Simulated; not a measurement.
A plane-wave DFT run (scalar-relativistic PAW potentials unless the input names others): input and command.

```yaml
crystal:
  lattice:
    - [-2.976464, 2.976464, 2.930864]
    - [2.976464, -2.976464, 2.930864]
    - [2.976464, 2.976464, -2.930864]
  atoms:
    - { symbol: Sb, position: [0.0, 0.5, 0.5] }
    - { symbol: Sb, position: [0.5, 0.0, 0.5] }
    - { symbol: Sb, position: [0.5, 0.5, 0.0] }
    - { symbol: Au, position: [0.0, 0.0, 0.0] }
basis:
  ecutwfc: 420
kpoints:
  mp_grid: { grid: [10, 10, 10] }
hamiltonian:
  xc: pbesol
scf:
  occupations: { method: gaussian, width: 0.1 }
  max_iter: 2
output:
  forces: true
  eigenvalues: true
  stress: true
```

```bash
dft run input.yaml --threads 1 --pin off --max-ram 1331MiB --backend cpu --events-out ev --progress --plain --runs-dir out
```

Abridged log:
```
Basis set: ecut = 420 eV, 2053 PW (Γ), exchange–correlation on 72×72×72 points (8 copies of the dense FFT grid, shifted against one another)
Bands: 39, of which v1, the nominal top of the filled ones, is band 32 counted from 1 (31 counted from 0)
Symmetry: 16 space group operations
k-points: 102 of 1000
SCF iter   1: F=—  HF=-32231.208923 eV  |F-HF|=—  |Δ(HF+E_count)|=         —  Δρ=4.12e-3  dr2=2.02e-2  ethr=1.77e-3  ⟨swp⟩=5.9  Hψ=39113  notcnv=0
SCF iter   2: F=—  HF=-32231.203243 eV  |F-HF|=—  |Δ(HF+E_count)|=   5.68e-3  Δρ=1.56e-3  dr2=2.97e-3  ethr=3.16e-5  ⟨swp⟩=4.2  Hψ=23517  notcnv=0
```

Question: What should be changed?

Answer: The fault is too few SCF iterations (scf.max_iter: not typed → 2, the first being the value of the sound run). Setting it back cures it. The log, from which this was withheld above, says: «Error: did not converge after 2 iterations: dr2 = 2.97e-3 (threshold 1.00e-7), under the density mixer `msr1`, which `scf.mixing.algorithm: auto` chose by the deck's other keys (type `scf.mixing.algorithm: msr1` to keep it); raise `scf.max_iter`, which need not help a stalled SCF, or adjust the mixing (`scf.mixing`) or, under a smearing, its width (`scf.occupations.width` …» The run stopped without converging. A reference run from the same start on usual settings converged with pressure -2.05 GPa, largest force 0.000 eV/Å, no gap on the mesh.

Timing: of two timed runs behind this (inputs of 4 atoms; 1 unconverged or failed), the shorter lasted 12 s of wall time and the longer 23 s, on one thread (processor not recorded). The program was a development build.
